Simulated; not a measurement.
Sn3Ge:
```cif
data_GeSn3
_chemical_formula_sum 'Ge1 Sn3'
_space_group_name_H-M_alt 'P 1'
_space_group_IT_number 1
_cell_length_a 4.47242
_cell_length_b 4.47242
_cell_length_c 6.34671
_cell_angle_alpha 90.000
_cell_angle_beta 90.000
_cell_angle_gamma 90.000
loop_
_space_group_symop_operation_xyz
  'x, y, z'
loop_
_atom_site_label
_atom_site_type_symbol
_atom_site_fract_x
_atom_site_fract_y
_atom_site_fract_z
_atom_site_occupancy
Ge1 Ge 0.00000 0.00000 0.00000 1
Sn1 Sn 0.50000 0.00000 0.23377 1
Sn2 Sn 0.50000 0.50000 0.50000 1
Sn3 Sn 0.00000 0.50000 0.76623 1
```

Relaxed with PBEsol.

Task: Decompose the optical modes at the zone centre into irreducible representations, and say which are infrared and Raman allowed.

Result: Point group -42m: Γ_opt = A1 + 2B2 + 3E. Infrared: B2, E. Raman: A1, B2, E.

Task: Assign frequencies (DFPT, PBEsol in a plane-wave PAW code).

Result: E 40, A1 154, B2 166, E 185, B2 206, E 209 cm⁻¹.

Subscripts of B labels follow the axes of the standard setting.

Space group P-4m2. The start of the workflow was typed in or built on a structure type; neither database checked (COD, Materials Project) lists it. Whether it is the stable phase at ambient conditions was not checked. Symmetry was held in the PBEsol relaxation; of distortions, only those at the zone centre were tested. As this level gives no gap, phonon frequencies hold no LO–TO term and depend on the k-mesh and smearing (Fermi–Dirac, 0.1 eV here). Spin–orbit coupling is left out wherever it is not named.

Potentials: the earlier of the program's two PAW sets. The files were generated under PBE; for other functionals the program regenerates the frozen cores, and for LDA and PBEsol the local potential too.
